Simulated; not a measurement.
KAcTe2 (NaFeO2-type structure)

Computed with an electronic-structure code (plane waves, PAW, 600 eV cutoff): PBE, scalar-relativistic, no spin polarisation, 6×3×6 k-mesh, Gaussian smearing of 0.05 eV; PAW files: the program's generated set soft_2.

```yaml
crystal:
  lattice:
    - [2.42794, 1.40177, 8.25799]
    - [-4.85587, 2.80354, 16.51598]
    - [0.00000, -2.80354, 8.25799]
  atoms:
    - { symbol: K, position: [0.50000, 0.25000, 0.50000] }
    - { symbol: Ac, position: [0.00000, 0.00000, 0.00000] }
    - { symbol: Te, position: [0.25904, 0.12952, 0.25904] }
    - { symbol: Te, position: [0.74096, 0.37048, 0.74096] }
    - { symbol: K, position: [0.50000, 0.75000, 0.50000] }
    - { symbol: Ac, position: [0.00000, 0.50000, 0.00000] }
    - { symbol: Te, position: [0.25904, 0.62952, 0.25904] }
    - { symbol: Te, position: [0.74096, 0.87048, 0.74096] }
```

This is a trial structure made by placing the elements on a prototype's sites, so it needn't be the stable form.

The cell above (space group R-3m at a tolerance of 0.05 Å) comes from a relaxation within its symmetry on a finer mesh. All atoms were then moved at random (spread 0.10 Å) and the cell was relaxed without symmetry at fixed volume.

Q: What does it relax into?

A: It returns: the energy ends within 0.1 meV/atom of the undisturbed cell and space group R-3m is found again (tolerance 0.05 Å). The test covers only distortions that fit this cell.

 Scalar-relativistic only: spin–orbit splittings of the heavy atoms' levels are missing.

Wall time of the runs with 8 atoms in the input, where recorded: PBE single point, 58 s; PBE fixed-volume relaxation, 17 min. They ran on 2 threads of Arm Neoverse V1. Launch command: `dft run input.yaml --threads 2 --pin off --max-ram 3072MiB --backend cpu --events-out ev --progress --plain --runs-dir out`. This isn't a like-for-like benchmark. The hosts were shared, and the program was a development build.
